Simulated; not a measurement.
Consider the following.

TiO2 (anatase)

```xyz
6
Lattice="-1.8849 1.8849 4.7761 1.8849 -1.8849 4.7761 1.8849 1.8849 -4.7761" Properties=species:S:1:pos:R:3 pbc="T T T"
Ti     0.0000     1.8849     2.3880
Ti     0.0000     0.0000     0.0000
O      0.0000     1.8849     4.3703
O      0.0000     0.0000     7.5699
O      0.0000     1.8849     0.4058
O      0.0000     0.0000     1.9823
```

E(V) scan at fixed shape, V₀ the volume above. The atoms relax within the cell's symmetry.

Level of theory: PBEsol (plane waves to 420 eV, PAW, scalar-relativistic). k mesh 12×12×12 (Γ-centred), Fermi-Dirac smearing 0.05 eV. E stands for the smeared free energy. Stress and pressure are positive under compression. With the shape held, the modulus is that of even scaling; a crystal free to change shape is softer. The relaxation of TiO2 began in C2/c and ended in this group. TiO2 is run without spin polarisation. TiO2 was relaxed with its symmetry unable to fall. ΔE is measured from the relaxed starting cell.

The scan covers V/V₀ from 0.940 to 1.060 in 9 points.

Question: What is ΔE at V/V₀ = 1.060?

Answer: 23.0 meV/atom.

Question: What pressure does the cell carry at V/V₀ = 0.940?

Answer: 14.4 GPa.

Question: What is ΔE at V/V₀ = 0.940?

Answer: 28.7 meV/atom.

(Under strain, the slope of the energy per volume gives the stress and its curvature an elastic modulus.)
